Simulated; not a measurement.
SiRh: computed property card

SiRh:
```xyz
8
Lattice="4.5712 0.0000 0.0000 0.0000 4.5708 0.0000 -2.4328 0.0000 4.9682" Properties=species:S:1:pos:R:3 pbc="T T T"
Si     3.4590     2.9621     0.3247
Si    -1.3206     1.6086     4.6435
Si    -0.1042     0.6768     2.1594
Si     2.2426     3.8940     2.8088
Rh    -0.1201     2.9521     3.0502
Rh     2.2585     1.6187     1.9181
Rh     1.0421     0.6667     4.4022
Rh     1.0963     3.9041     0.5660
```

Space group P2_1/c (No. 14); conventional cell a = 4.5712 Å, b = 4.5708 Å, c = 5.5319 Å, α = γ = 90.00°, β = 116.09°.

Method: plane-wave PAW PBEsol. The cell and atoms are relaxed at this level. Other levels are named where they apply.

Cell and energy:

```
Quantity                                                      Result
-----------------------------------------------------  -------------
Volume per atom                                             12.98 Å³
Density                                                   8.38 g/cm³
Formation energy from the elements (no fitted shifts)  -0.89 eV/atom
```

Electronic structure:

```
Item                                                                         Value
------------------------------------  --------------------------------------------
Electronic character                                             metallic (no gap)
Density of states at the Fermi level  0.07 states/eV per atom (mean over ±0.08 eV)
Gap with spin–orbit coupling                                       none (metallic)
```

Mechanics:

```
Property                                                                                                                                                                                   Value
--------------------------------------------  --------------------------------------------------------------------------------------------------------------------------------------------------
Bulk modulus (Birch–Murnaghan fit)                                                                                                                                                       197 GPa
Pressure derivative B′                                                                                                                                                                       5.5
Elastic constants (relaxed ions, GPa)         C11 = 373, C22 = 419, C33 = 231, C12 = 184, C13 = 144, C23 = 154, C44 = 117, C55 = 96.3, C66 = 133, C15 = -6.2, C25 = 3.3, C35 = -54.5, C46 = 17.9
Mechanical stability                                                                                                                                      stable (all eigenvalues of C positive)
Hill bulk and shear moduli                                                                                                                                                      203 and 96.7 GPa
Young's modulus                                                                                                                                                                          250 GPa
Poisson's ratio                                                                                                                                                                             0.29
Debye temperature from the elastic constants                                                                                                                                               480 K
```

Phonons:

```
Quantity                                        Value
-----------------------------  ----------------------
Highest zone-centre frequency               420 cm^-1
Zone-centre stability          no imaginary mode at Γ
```

The workflow started from a Materials Project entry (that database holds measured and hypothetical structures alike); the Crystallography Open Database files this formula in space group No. 14, but the cells were not matched. Whether it is the stable phase at ambient conditions was not checked. The cell was relaxed with PBEsol under the symmetry of its start. The run is not spin-polarised. As this level gives no gap, shear constants depend on the k-mesh and smearing (Fermi–Dirac, 0.1 eV here). As this level gives no gap, phonon frequencies hold no LO–TO term and depend on the k-mesh and smearing (Fermi–Dirac, 0.1 eV here). The references are the lowest solids computed at this level, not always the standard phases. Spin–orbit coupling is left out wherever it is not named.

Potentials: the earlier of the program's two PAW sets. The files were generated under PBE; for other functionals the program regenerates the frozen cores, and for LDA and PBEsol the local potential too.
